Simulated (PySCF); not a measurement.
C3H10Hf (SMILES [CH3][HfH]([CH3])[CH3]): values from several kinds of calculation

**Molecular properties.** Dipole moment: 0.93 D (B3LYP/def2-TZVP, PySCF) [1]. Dipole moment: 0.99 D (PBE/def2-TZVP, PySCF) [1]. Highest occupied level: -7.34 eV (B3LYP/def2-TZVP, PySCF) [1]. Highest occupied level: -6.25 eV (PBE/def2-TZVP, PySCF) [1]. Mean static polarisability: 84.7 bohr³ (B3LYP/def2-TZVP, PySCF) [1]. Mean static polarisability: 87.9 bohr³ (PBE/def2-TZVP, PySCF) [1]. Orbital gap: 6.39 eV (B3LYP/def2-TZVP, PySCF) [1]. Orbital gap: 4.59 eV (PBE/def2-TZVP, PySCF) [1].

[1] gas phase, geometry PBE0-D3(BJ)/def2-SVP.

Levels differ between rows, so values are not all on one footing.
